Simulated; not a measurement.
A: ZrO2 (fluorite), a = b = c = 5.116 Å, α = β = γ = 90.00°
B: CsPbBr3 (cubic perovskite), a = 6.003 Å, b = 6.003 Å, c = 6.003 Å, α = 90.00°, β = 90.00°, γ = 90.00°
C: LiH (rock salt), a = b = c = 4.007 Å, α = β = γ = 90.00°
D: hypothetical Co (simple cubic), a = b = c = 2.341 Å, α = β = γ = 90.00°
E: ZnSe (zinc blende), a = 5.733 Å, b = 5.733 Å, c = 5.733 Å, α = 90.00°, β = 90.00°, γ = 90.00°

Scan: energy against volume (even scaling of the relaxed cell, symmetry kept). One method and one kind of scan serve all of them; meshes and ranges differ. All were relaxed with their symmetry unable to fall. Co was placed on the given prototype; in this space group it isn't among the measured cells at hand, so it is a hypothetical phase, unless it forms under other conditions; the measured ambient cells at hand have space group No. 194 or 225. Relaxed Co ends ferromagnetic. Spin-orbit coupling is left out. This is a high-temperature form of CsPbBr3. This is a high-temperature form of ZrO2. ZrO2 is run without spin polarisation. Other magnetic orders were not checked, so this need not be the ground state. (This holds for the magnetic or f-shell members.)

Put the candidates in order of bulk modulus (fitted), highest first, for PBE (plane waves to 420 eV, PAW, scalar-relativistic).

A (236 GPa), D (139 GPa), E (56.6 GPa), C (36.3 GPa), B (18.5 GPa)

(Under strain, the slope of the energy per volume gives the stress and its curvature an elastic modulus.)
